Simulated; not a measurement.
Task: Each is relaxed and computed with DFT-PBE with PAW potentials. Which is the only metal?
(A) MoS2, R3m (Mo on 3a, S on 3a, S on 3a)
(B) GeMo2, P6_3/mmc (Ge on 2c, Mo on 2a, Mo on 2d)
(C) Te2Mo, P6_3/mmc (Mo on 2c, Te on 4f)
(D) MoSe2, P6_3/mmc (Mo on 2c, Se on 4f)

Result: B, GeMo2, P6_3/mmc (Ge on 2c, Mo on 2a, Mo on 2d). GeMo2: metal; MoSe2: gap 1.42 eV (indirect, but nearly direct); Te2Mo: gap 0.97 eV (indirect); MoS2: gap 1.45 eV (indirect). Constructed cells (a structure type filled with these elements, in neither database checked): GeMo2, P6_3/mmc (Ge on 2c, Mo on 2a, Mo on 2d). The layers of MoS2, MoSe2 and Te2Mo relaxed too far apart, so their gaps are closer to those of single layers than they would be at the measured spacing. Weakly bound layers, chains or molecules computed without a dispersion correction, so cells and soft constants are ill determined: MoSe2, P6_3/mmc (Mo on 2c, Se on 4f); Te2Mo, P6_3/mmc (Mo on 2c, Te on 4f); MoS2, R3m (Mo on 3a, S on 3a, S on 3a). All cells were relaxed under the symmetry of their starts (and spin orders); stability against distortions was not tested throughout. Rows with no word on spin ran without spin polarisation. Spin–orbit coupling is left out wherever it is not named.

Potentials: the later of the program's two PAW sets.
